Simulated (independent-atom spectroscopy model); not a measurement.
Calculated: angle-resolved photoelectron peak ratio of a uniform film on a substrate, with effective attenuation lengths from TPP-2M inelastic mean free paths (nominal band gaps) corrected for elastic scattering by the single-scattering albedo, Dirac-Hartree-Slater cross sections, magic-angle geometry in the dipole approximation. Angles are from the surface normal. Film B₄C (2.26 g/cm³) on InP (4.81 g/cm³), photon energy 1486.7 eV, peaks B 1s (film) and In 3d5/2 (substrate).

Attenuation lengths: 2.96 nm for the film peak in the film, 2.47 nm for the substrate peak in the film and 1.98 nm in the substrate.

Q: The model is R = R∞·[1 − exp(−d/(L_f cos θ))]/exp(−d/(L_s cos θ)), with L_f and L_s the lengths of the film and substrate peaks in the film, and R∞ = 0.2733 the ratio of the two bulk signals. How thick is the film?

```
emission angle (°)  film/substrate ratio
                 0                 0.218
                10                 0.223
                20                 0.238
                30                 0.268
                40                 0.323
                45                 0.365
                50                 0.426
                55                 0.517
```

A: d = 1.6 nm. At normal emission 1 − exp(−d/L_f) = 0.417 and exp(−d/L_s) = 0.523, which gives R ≈ 0.218.
